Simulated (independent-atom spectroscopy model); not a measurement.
## X-ray reflectivity of Ag / CeO₂ / GaN

Calculated: specular X-ray reflectivity by Parratt recursion with Névot-Croce roughness and Henke factors; no beam divergence or background; θ is the grazing angle of incidence, not 2θ. Photon energy 17479.3 eV; layers from the top.

| layer | density (g/cm³) | thickness (nm) | roughness of its top (nm) |
| --- | --- | --- | --- |
| Ag | 9.62 | 8.16 | 0.9 |
| CeO₂ | 6.32 | 20.8 | 0.39 |
| GaN | 6.15 | substrate | 0.97 |

| θ (°) | log₁₀ R |
| --- | --- |
| 0.07 | -0.01 |
| 0.09 | -0.01 |
| 0.11 | -0.02 |
| 0.13 | -0.02 |
| 0.15 | -0.04 |
| 0.17 | -0.17 |
| 0.19 | -0.36 |
| 0.21 | -0.57 |
| 0.23 | -0.86 |
| 0.25 | -1.22 |
| 0.27 | -1.63 |
| 0.29 | -2.17 |
| 0.31 | -2.68 |
| 0.33 | -2.67 |
| 0.35 | -2.55 |
| 0.37 | -2.45 |
| 0.39 | -2.45 |
| 0.41 | -2.54 |
| 0.43 | -2.68 |
| 0.45 | -2.87 |
| 0.47 | -3.14 |
| 0.49 | -3.55 |
| 0.51 | -4.13 |
| 0.53 | -5.08 |
| 0.55 | -4.65 |
| 0.57 | -4.13 |
| 0.59 | -3.93 |
| 0.61 | -3.87 |
| 0.63 | -3.88 |
| 0.65 | -3.94 |
| 0.67 | -4.08 |
| 0.69 | -4.28 |
| 0.71 | -4.54 |
| 0.73 | -4.86 |
| 0.75 | -5.23 |
| 0.77 | -5.44 |
| 0.79 | -5.31 |
| 0.81 | -5.14 |
| 0.83 | -5.03 |
| 0.85 | -4.99 |
| 0.87 | -5.01 |
| 0.89 | -5.07 |
| 0.91 | -5.17 |
| 0.93 | -5.29 |
| 0.95 | -5.43 |
| 0.97 | -5.57 |
| 0.99 | -5.68 |
| 1.01 | -5.75 |
| 1.03 | -5.79 |
| 1.05 | -5.81 |
| 1.07 | -5.82 |
| 1.09 | -5.85 |
| 1.11 | -5.90 |
| 1.13 | -5.95 |
| 1.15 | -6.02 |
| 1.17 | -6.10 |
| 1.19 | -6.17 |
| 1.21 | -6.25 |
| 1.23 | -6.31 |
| 1.25 | -6.38 |

The reflectivity stays below one half from 0.19° on. Away from its ends the grid shows 3 minima deeper than 0.02 in log₁₀ R, and log₁₀ R is -6.4 at 1.25°. Above the critical angle this step would barely resolve the fastest fringes.
